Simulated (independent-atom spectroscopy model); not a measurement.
# Tb₅Sn₃: ion backscattering

Material: Tb₅Sn₃, density 8.297 g/cm³ (from a DFT-relaxed cell). Calculated for a thin film: kinematic factor at the mean atomic weight, Rutherford cross section in the laboratory frame with L'Ecuyer screening, area = atoms × cross section. Energy loss, isotope splitting and nuclear resonances are left out, resolution is ideal, and atoms about as light as the ion give no peak.

Conditions: 2.3 MeV ⁴He ions, scattering angle 170°.

```
energy (keV)  assignment  relative intensity  kinematic factor  cross section (b/sr)
        2012          Sn                35.6            0.8747                  2.46
        2081          Tb               100.0            0.9048                  4.15
```

Q: How do the shares of the listed intensity compare with the atomic fractions?

A: Tb: 73.8 % of the intensity, 62.5 % of the atoms; Sn: 26.2 % of the intensity, 37.5 % of the atoms. The Rutherford cross section grows roughly as Z².
